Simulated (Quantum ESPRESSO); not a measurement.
```
AlP
1.0
    3.86348     0.00000     0.00000
   -1.93174     3.34587     0.00000
    0.00000     0.00000     6.34144
Al P
2 2
Cartesian
  0.00000   2.23058   0.00044
  1.93174   1.11529   3.17116
  0.00000   2.23058   2.37760
  1.93174   1.11529   5.54832
```

The geometry is that of Materials Project entry mp-8880, symmetrised and not relaxed again.

Problem. What does PBE (Quantum ESPRESSO, PseudoDojo norm-conserving, 44 Ry, no spin-orbit coupling) give for the electronic structure near the Fermi level?

Solution. The PBE gap is indirect, 1.94 eV, from Γ to M; the smallest direct gap is 2.40 eV. 

This is not the ordinary phase of the substance; no match was found in the copy of COD used, and its stability was not checked.
